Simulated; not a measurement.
Input file for the program:

Input:
```yaml
crystal:
  lattice:
    - [0.0, 3.3316, 3.3316]
    - [3.3316, 0.0, 3.3316]
    - [3.3316, 3.3316, 0.0]
  atoms:
    - { symbol: La, position: [0.5, 0.5, 0.5] }
    - { symbol: Bi, position: [0.0, 0.0, 0.0] }
kpoints:
  mp_grid: { grid: [11, 11, 11] }
hamiltonian:
  xc: r2scan
  pseudopotentials: { kind: paw }
scf:
  occupations: { method: gaussian, width: 0.1 }
relax:
  f_tol: 0.01
  max_steps: 60
  cell: { stress_tol: 0.004 }
output: { eigenvalues: true }
```

Output (shortened):

```
Pseudopotential: La, paw, valence charge 11
Pseudopotential: Bi, paw, valence charge 15
Functional definition: r2SCAN
Crystal: 2 atoms, lattice volume = 73.959 Å³
Basis set: ecut = 500 eV, 1893 PW (Γ), exchange–correlation on 144×144×144 points (64 copies of the dense FFT grid, shifted against one another)
Bands: 17, of which v1, the nominal top of the filled ones, is band 13 counted from 1 (12 counted from 0)
Symmetry: 48 space group operations
Space group: Fm-3m (ITA 225), of the structure as read, at distance tolerance 4.2e-5 Å
k-points: 56 of 1331
SCF iter   1: F=—  HF=-18678.346872 eV  |F-HF|=—  |Δ(HF+E_count)|=         —  Δρ=8.31e-3  dr2=1.16e-1  dr2_τ=5.39e-3  ethr=1.77e-3  ⟨swp⟩=4.1  Hψ=4098  notcnv=0
preconditioner: auto → none
SCF iter   2: F=—  HF=-18678.359740 eV  |F-HF|=—  |Δ(HF+E_count)|=   1.29e-2  Δρ=2.78e-3  dr2=1.12e-2  dr2_τ=1.76e-3  ethr=4.46e-4  ⟨swp⟩=3.0  Hψ=2583  notcnv=0
SCF iter   3: F=—  HF=-18678.357020 eV  |F-HF|=—  |Δ(HF+E_count)|=   2.72e-3  Δρ=1.27e-3  dr2=7.07e-4  dr2_τ=4.35e-5  ethr=4.29e-5  ⟨swp⟩=2.0  Hψ=1831  notcnv=0
SCF iter   4: F=—  HF=-18678.357737 eV  |F-HF|=—  |Δ(HF+E_count)|=   7.17e-4  Δρ=3.17e-4  dr2=9.49e-5  dr2_τ=2.49e-6  ethr=2.72e-6  ⟨swp⟩=2.0  Hψ=1620  notcnv=0
SCF iter   5: F=—  HF=-18678.357724 eV  |F-HF|=—  |Δ(HF+E_count)|=   1.32e-5  Δρ=8.11e-5  dr2=7.74e-6  dr2_τ=5.83e-8  ethr=3.65e-7  ⟨swp⟩=2.0  Hψ=1619  notcnv=0
SCF iter   6: F=—  HF=-18678.357721 eV  |F-HF|=—  |Δ(HF+E_count)|=   2.72e-6  Δρ=1.78e-5  dr2=4.58e-7  dr2_τ=1.72e-8  ethr=2.98e-8  ⟨swp⟩=2.0  Hψ=1681  notcnv=0
SCF iter   7: F=-18678.357721 eV  HF=-18678.357721 eV  |F-HF|=1.56e-9  |Δ(HF+E_count)|=   3.62e-8  Δρ=1.88e-6  dr2=3.43e-9  dr2_τ=9.55e-11  ethr=3.85e-10  ⟨swp⟩=7.4  Hψ=5352  notcnv=0
SCF 1 converged in 7 iterations: F = -18678.357721 eV  dr2 = 3.43e-9
relax step   1: F+E_penalty+E_count = -18678.35772093 eV  Δ(F+E_penalty+E_count) = +0.000e0 eV  max|allowed force component| = 0.0 eV/Å  Δτ_max = 0.0000 Å  P = -0.028 GPa  Ω = 73.959 Å³  (7 SCF iters, dr2 threshold 1.00e-7 eV, accepted)
Crystal: 2 atoms, lattice volume = 73.894 Å³
iter 1 solved again at ethr=3.84e-9 eV; its pass at ethr=3.10e-3 eV (dr2=9.98e-7 eV) is discarded
SCF iter   1: F=—  HF=-18678.357719 eV  |F-HF|=—  |Δ(HF+E_count)|=         —  Δρ=3.64e-5  dr2=2.13e-6  dr2_τ=5.96e-6  ethr=3.84e-9  ⟨swp⟩=3.1  Hψ=8158  notcnv=0
preconditioner: auto → none
SCF iter   2: F=—  HF=-18678.357734 eV  |F-HF|=—  |Δ(HF+E_count)|=   1.60e-5  Δρ=1.75e-5  dr2=3.27e-7  dr2_τ=2.40e-8  ethr=3.84e-9  ⟨swp⟩=2.9  Hψ=1764  notcnv=0
SCF iter   3: F=—  HF=-18678.357734 eV  |F-HF|=—  |Δ(HF+E_count)|=   4.93e-8  Δρ=7.76e-6  dr2=3.14e-8  dr2_τ=1.62e-9  ethr=1.26e-9  ⟨swp⟩=2.7  Hψ=1704  notcnv=0
SCF iter   4: F=—  HF=-18678.357734 eV  |F-HF|=—  |Δ(HF+E_count)|=   2.05e-8  Δρ=2.31e-6  dr2=3.23e-9  dr2_τ=3.00e-10  ethr=1.21e-10  ⟨swp⟩=2.0  Hψ=1198  notcnv=0
SCF iter   5: F=-18678.357734 eV  HF=-18678.357734 eV  |F-HF|=3.27e-11  |Δ(HF+E_count)|=   1.55e-9  Δρ=2.04e-7  dr2=1.70e-11  dr2_τ=1.79e-12  ethr=7.76e-12  ⟨swp⟩=5.0  Hψ=3635  notcnv=0
SCF 2 converged in 5 iterations: F = -18678.357734 eV  dr2 = 1.70e-11
relax step   2: F+E_penalty+E_count = -18678.35773445 eV  Δ(F+E_penalty+E_count) = -1.352e-5 eV  max|allowed force component| = 0.0 eV/Å  Δτ_max = 0.0000 Å  P = +0.016 GPa  Ω = 73.894 Å³  energy of the carried Pulay correction = +1.098e-5 eV  (5 SCF iters, …
Crystal: 2 atoms, lattice volume = 73.917 Å³
iter 1 solved again at ethr=5.27e-10 eV; its pass at ethr=3.10e-3 eV (dr2=1.37e-7 eV) is discarded
SCF iter   1: F=—  HF=-18678.357730 eV  |F-HF|=—  |Δ(HF+E_count)|=         —  Δρ=1.33e-5  dr2=2.94e-7  dr2_τ=7.72e-7  ethr=5.27e-10  ⟨swp⟩=3.1  Hψ=8147  notcnv=0
preconditioner: auto → none
SCF iter   2: F=—  HF=-18678.357732 eV  |F-HF|=—  |Δ(HF+E_count)|=   2.05e-6  Δρ=6.24e-6  dr2=4.35e-8  dr2_τ=3.16e-9  ethr=5.27e-10  ⟨swp⟩=2.9  Hψ=1766  notcnv=0
SCF iter   3: F=—  HF=-18678.357732 eV  |F-HF|=—  |Δ(HF+E_count)|=   7.81e-9  Δρ=2.67e-6  dr2=3.80e-9  dr2_τ=2.15e-10  ethr=1.67e-10  ⟨swp⟩=2.6  Hψ=1693  notcnv=0
SCF iter   4: F=-18678.357732 eV  HF=-18678.357732 eV  |F-HF|=1.13e-10  |Δ(HF+E_count)|=   2.08e-9  Δρ=8.11e-7  dr2=3.98e-10  dr2_τ=3.43e-11  ethr=2.44e-12  ⟨swp⟩=5.1  Hψ=3714  notcnv=0
SCF 3 converged in 4 iterations: F = -18678.357732 eV  dr2 = 3.98e-10
relax step   3: F+E_penalty+E_count = -18678.35773166 eV  Δ(F+E_penalty+E_count) = +2.790e-6 eV  max|allowed force component| = 0.0 eV/Å  Δτ_max = 0.0000 Å  P =  0.000 GPa  Ω = 73.917 Å³  energy of the carried Pulay correction = +7.034e-6 eV  (4 SCF iters, …
Crystal: 2 atoms, lattice volume = 73.917 Å³
iter 1 solved again at ethr=3.03e-7 eV; its pass at ethr=3.10e-3 eV (dr2=7.89e-5 eV) is discarded
SCF iter   1: F=—  HF=-18678.357732 eV  |F-HF|=—  |Δ(HF+E_count)|=         —  Δρ=9.14e-7  dr2=5.21e-10  dr2_τ=4.24e-10  ethr=3.03e-7  ⟨swp⟩=3.2  Hψ=7196  notcnv=0
preconditioner: auto → none
SCF iter   2: F=—  HF=-18678.357732 eV  |F-HF|=—  |Δ(HF+E_count)|=   4.76e-8  Δρ=6.75e-7  dr2=6.13e-10  dr2_τ=3.67e-10  ethr=2.00e-12  ⟨swp⟩=4.6  Hψ=3189  notcnv=0
SCF iter   3: F=—  HF=-18678.357732 eV  |F-HF|=—  |Δ(HF+E_count)|=  7.64e-11  Δρ=3.59e-7  dr2=1.01e-10  dr2_τ=5.10e-11  ethr=2.00e-12  ⟨swp⟩=2.0  Hψ=1177  notcnv=0
SCF iter   4: F=—  HF=-18678.357732 eV  |F-HF|=—  |Δ(HF+E_count)|=  5.09e-11  Δρ=1.49e-7  dr2=2.89e-11  dr2_τ=3.04e-12  ethr=3.90e-13 (applied; sched 1.00e-12)  ⟨swp⟩=2.0  Hψ=1543  notcnv=0
SCF iter   5: F=—  HF=-18678.357732 eV  |F-HF|=—  |Δ(HF+E_count)|=  3.64e-12  Δρ=5.32e-8  dr2=4.62e-12  dr2_τ=4.97e-12  ethr=1.11e-13 (applied; sched 1.00e-12)  ⟨swp⟩=2.3  Hψ=1514  notcnv=0
SCF iter   6: F=—  HF=-18678.357732 eV  |F-HF|=—  |Δ(HF+E_count)|=    0.00e0  Δρ=2.50e-8  dr2=8.81e-13  dr2_τ=3.55e-13  ethr=1.78e-14 (applied; sched 1.00e-12)  ⟨swp⟩=2.0  Hψ=1180  notcnv=0
SCF iter   7: F=-18678.357732 eV  HF=-18678.357732 eV  |F-HF|=0.00e0  |Δ(HF+E_count)|=    0.00e0  Δρ=8.64e-9  dr2=8.99e-14  dr2_τ=3.90e-14  ethr=1.00e-12  ⟨swp⟩=3.5  Hψ=4192  notcnv=0
SCF 4 converged in 7 iterations: F = -18678.357732 eV  dr2 = 8.99e-14
relax step   4: F+E_penalty+E_count = -18678.35773166 eV  Δ(F+E_penalty+E_count) = -2.474e-10 eV  max|allowed force component| = 0.0 eV/Å  Δτ_max = 0.0000 Å  P =  0.000 GPa  Ω = 73.917 Å³  stress off target by 5.72e-5 GPa  SCF on the basis re-selected at this …
basis re-selected at this cell: Δ(F+E_penalty+E_count) = -2.474e-10 eV, ΔP = +0.000 GPa vs the last step
the relaxation is at rest under the 48 symmetry operations that the run kept from its start: a minimum is not shown …
SCF converged after 7 iterations
Free energy (F): -18678.357732 eV
Harris-Foulkes:  -18678.357732 eV  (|F-HF|=0.00e0)
Internal energy: -18678.357082 eV  (E = F + TS)
E sigma→0 (E₀):  -18678.357407 eV
Entropy (-TS):   -0.000650 eV (-0.325 meV/atom)
Fermi energy:    9.782375 eV
--- Per-component energies (eV) ---
  E_band       = -171.534604
  E_kinetic    = 493.555901
  E_local      = -1984.587297  (includes V_loc(G=0)·N_el)
  E_nonlocal   = 652.721303
  E_hartree    = 661.622400
  E_xc         = -271.886687
  E_vxc        = -315.079487  (∫ρ·V_xc dr)
  E_paw        = -16127.639276  (= ΣΔE_a)
  E_vpaw       = -360.152365  (= ΣTr[D̂ρ^β])
  E_aug_tail   = -0.000244  (compensation charges beyond the density's cutoff)
  E_vtau       = 18.762794  (kinetic-family band-sum trace: ∫τ·v_τ [+ j·A + Jᵃ·Aᵃ] dr)
  E_ewald      = -2103.087242
  E_core_change = 0.944060  (= ΣΔE_core)
  E_smearing   = -0.000650  (= −TS)
  E_closure    = 0.000000  (closes the sum)
  Σ components = -18678.357732   (vs F -18678.357732, Δ=0.00e0)
  [band-id]    e_kinetic+e_local+e_nonlocal+2·e_hartree+e_vxc+e_vpaw+e_augmentation_tail+e_vtau = -171.534595   (vs E_band -171.534604, Δ=9.83e-6)
--- Forces (eV/Å), atoms counted from 1 ---
  atom   1  La     0.00000000     0.00000000     0.00000000
  atom   2  Bi     0.00000000     0.00000000     0.00000000
  max |Σ_I F_I| component: 0.0 eV/Å
--- Stress (GPa, compression-positive) ---
       -0.000057       0.000000       0.000000
        0.000000      -0.000057       0.000000
        0.000000       0.000000      -0.000057
  P = ⅓ Tr σ = -0.0001 GPa (-0.001 kbar)
--- Band table (eV; the first three rows and the last of 56) ---
  k-point 0: bands = ["-24.3114", "-12.5606", "-12.5606", "-12.5097", "-12.5097", "-12.5097", "-7.5035", "-7.5035", "-7.5035", "-1.0566", "9.8940", "9.8940", "9.8940", "11.1462", "11.1462", "11.1462", "11.7064"]
  k-point 1: bands = ["-24.3102", "-12.5620", "-12.5620", "-12.5097", "-12.5093", "-12.5093", "-7.5283", "-7.5007", "-7.5007", "-0.9849", "9.3746", "9.6034", "9.6034", "11.1711", "11.2359", "11.2359", "11.7838"]
  k-point 2: bands = ["-24.3073", "-12.5660", "-12.5660", "-12.5096", "-12.5081", "-12.5081", "-7.5931", "-7.4930", "-7.4930", "-0.7885", "8.4267", "9.0605", "9.0605", "11.1927", "11.4337", "11.4337", "11.8971"]
  k-point 55: bands = ["-24.2947", "-12.5704", "-12.5520", "-12.5075", "-12.5055", "-12.4990", "-7.6376", "-7.6373", "-7.5600", "-0.4051", "7.7656", "8.1362", "8.2796", "11.4028", "11.6091", "11.8831", "11.8960"]
--- Relaxed structure (3 steps of the walk, 3 accepted, 1 SCFs on fresh bases) ---
  F+E_penalty+E_count = -18678.35773166 eV   max|allowed force component| = 0.0 eV/Å   (the final SCF, on the basis selected at the relaxed cell)
  cell:  # Å, volume = 73.9171 Å³
    - [0.0, 3.33097660109688, 3.33097660109688]
    - [3.33097660109688, 0.0, 3.33097660109688]
    - [3.33097660109688, 3.33097660109688, 0.0]
  atoms:
    - { symbol: La, position: [0.5, 0.5, 0.5] }
    - { symbol: Bi, position: [0.0, 0.0, 0.0] }
```

Cost: very roughly 30 core-seconds on shared cores.

The first step of the workflow began from a Materials Project structure, measured or hypothetical; the Crystallography Open Database files this formula in space group No. 225, but the cells were not matched. Whether it is the stable phase at ambient conditions was not checked. The r²SCAN relaxation kept the symmetry of its start; whether a distortion lowers the energy is not shown. Spin–orbit coupling is left out wherever it is not named.

Potentials: the later of the program's two PAW sets.

The program is a plane-wave DFT code.
